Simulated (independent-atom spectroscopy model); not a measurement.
# Angle-resolved photoemission from 0.33 nm NbN on Si

Model calculation of the angle-resolved photoelectron peak ratio of a uniform film on a substrate, with effective attenuation lengths from TPP-2M inelastic mean free paths (nominal band gaps) corrected for elastic scattering by the single-scattering albedo, Dirac-Hartree-Slater cross sections, magic-angle geometry in the dipole approximation. Angles are from the surface normal. Film NbN (7.86 g/cm³) on Si (2.33 g/cm³), photon energy 1253.6 eV, peaks Nb 3d5/2 (film) and Si 2s (substrate).

Attenuation lengths: 1.41 nm for the film peak in the film, 1.47 nm for the substrate peak in the film and 2.33 nm in the substrate.

The ratio is R = R∞·[1 − exp(−d/(L_f cos θ))]/exp(−d/(L_s cos θ)), with L_f and L_s the first two lengths and R∞ = 3.089 the ratio of the bulk signals, which holds the third.

```tsv
emission angle (°)	film/substrate ratio
0	0.804
10	0.817
20	0.861
30	0.944
40	1.09
45	1.19
50	1.33
55	1.52
```
